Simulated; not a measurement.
A starting guess for an ordered SiGe superlattice (five Si layers, then five Ge layers, stacked along [001] of the diamond lattice; not the random alloy):

```
CELL_PARAMETERS angstrom
     -1.96045     1.96045    13.88000
      1.96045    -1.96045    13.88000
      1.96045     1.96045   -13.88000
ATOMIC_POSITIONS crystal
  Si 0.90454 0.90454 0.00000
  Si 0.45227 0.95227 0.50000
  Si 0.50000 0.50000 0.00000
  Si 0.04773 0.54773 0.50000
  Si 0.09546 0.09546 0.00000
  Ge 0.64553 0.14553 0.50000
  Ge 0.69777 0.69777 0.00000
  Ge 0.25000 0.75000 0.50000
  Ge 0.30223 0.30223 0.00000
  Ge 0.85447 0.35447 0.50000
```

**Question.** What pressure and largest force component does plane-wave PAW PBE find here?

**Answer.** 2.5 GPa and 0.06 eV/Å.

**Question.** Cell and atoms are relaxed under the start's symmetry. What changes?

**Answer.** The volume grows by 3.2 % and the energy changes by -5 meV/atom; space group I-4m2. Structure at the end of this first relaxation, on a 9×9×9 k-mesh:
```
CELL_PARAMETERS angstrom
     -1.98076     1.98076    14.02676
      1.98076    -1.98076    14.02676
      1.98076     1.98076   -14.02676
ATOMIC_POSITIONS crystal
  Si 0.90437 0.90437 0.00000
  Si 0.45209 0.95209 0.50000
  Si 0.50000 0.50000 0.00000
  Si 0.04791 0.54791 0.50000
  Si 0.09563 0.09563 0.00000
  Ge 0.64553 0.14553 0.50000
  Ge 0.69786 0.69786 0.00000
  Ge 0.25000 0.75000 0.50000
  Ge 0.30214 0.30214 0.00000
  Ge 0.85447 0.35447 0.50000
```

The start of the workflow was typed in or built on a structure type; neither database checked (COD, Materials Project) lists it. Whether it is the stable phase at ambient conditions was not checked. The cell was relaxed with PBE under the symmetry of its start; whether a distortion lowers the energy is not shown.

Potentials: the earlier of the program's two PAW sets.
